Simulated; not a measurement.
**Ti2BiN, first-principles data**

Ti2BiN:
```xyz
8
Lattice="3.2664 0.0000 0.0000 -1.6332 2.8288 0.0000 0.0000 0.0000 12.9908" Properties=species:S:1:pos:R:3 pbc="T T T"
Ti     0.0000     1.8859     7.4529
Ti     1.6332     0.9429     5.5378
Ti     1.6332     0.9429     0.9575
Ti     0.0000     1.8859    12.0332
Bi     0.0000     1.8859     3.2477
Bi     1.6332     0.9429     9.7431
N      0.0000     0.0000     0.0000
N      0.0000     0.0000     6.4954
```

Space group P6_3/mmc (No. 194); conventional cell a = 3.266 Å, b = 3.266 Å, c = 12.991 Å, α = 90.00°, β = 90.00°, γ = 120.00°.

Method: PBEsol (plane waves, PAW). The cell and atoms are relaxed at this level. Other levels are named where they apply.

Cell and energy:

- Volume per atom = 15.00 Å³
- Density = 8.82 g/cm³
- Formation energy from the elements (no fitted shifts) = -1.03 eV/atom

Electronic structure:

- Electronic character = metallic (no gap)
- Density of states at the Fermi level = 0.47 states/eV per atom (mean over ±0.08 eV)
- Gap with spin–orbit coupling = none (metallic)

Magnetism:

* **Magnetic order**: non-magnetic (starting moments vanished)

Mechanics:

Bulk modulus (Birch–Murnaghan fit): 133 GPa
Pressure derivative B′: 5.7
Elastic constants (relaxed ions, GPa): C11 = 244, C12 = 138, C13 = 74.0, C33 = 205, C44 = 65.6
Mechanical stability: stable (all eigenvalues of C positive)
Hill bulk and shear moduli: 138 and 62.9 GPa
Young's modulus: 164 GPa
Poisson's ratio: 0.30
Debye temperature from the elastic constants: 360 K

The start of the workflow was typed in or built on a structure type; neither database checked (COD, Materials Project) lists it. Its standing as an ambient phase is unchecked. The PBEsol relaxation kept the symmetry of its start; its stability against distortions is not shown here. The workflow began spin-polarised and lost its moments. As this level gives no gap, shear constants depend on the k-mesh and smearing (Fermi–Dirac, 0.1 eV here). On the denser mesh and wider smearing of the elastic run this cell carries a stress of 0.6 GPa. The references are the lowest solids computed at this level, not always the standard phases (solids in place of the gases). Scalar-relativistic: spin–orbit coupling is off unless named, which matters more the heavier the elements.

Potentials: the later of the program's two PAW sets.
